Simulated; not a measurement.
Here is the system:

CdSiP$_{2}$ (chalcopyrite)

```xyz
8
Lattice="-2.8472 2.8472 5.2408 2.8472 -2.8472 5.2408 2.8472 2.8472 -5.2408" Properties=species:S:1:pos:R:3 pbc="T T T"
Cd     0.0000     2.8472     2.6204
Cd     0.0000     0.0000     0.0000
Si     2.8472     0.0000     2.6204
Si     0.0000     0.0000     5.2408
P      1.4236     1.6865    -1.3102
P      1.4236     1.1607     3.9306
P      4.0078     1.4236     1.3102
P     -1.1607     1.4236     6.5510
```

This relaxed cell (volume V₀) is scaled evenly in all directions, its shape held. The atoms relax within the cell's symmetry.

The numbers are results of r2SCAN (plane waves to 500 eV, PAW, scalar-relativistic), not measurements. k mesh 8×8×8 (Γ-centred), Fermi-Dirac smearing 0.05 eV. E stands for the smeared free energy. Compression counts positive. With the shape held, the modulus is that of even scaling; a crystal free to change shape is softer. CdSiP2 was relaxed with its symmetry unable to fall. Relaxed CdSiP2 has the space group of a phase filed in the COD or a table of measured cells, and wasn't matched to it further. ΔE is measured from the relaxed starting cell.

The scan covers V/V₀ from 0.840 to 1.160 in 11 points.

Q: What is the fitted pressure derivative B₀′?

A: 4.4.

Q: What bulk modulus at fixed cell shape B₀ follows from a third-order Birch-Murnaghan fit?

A: 82.9 GPa.

(A scan under strain: stresses follow from slopes of the energy per volume, elastic moduli from its curvatures.)
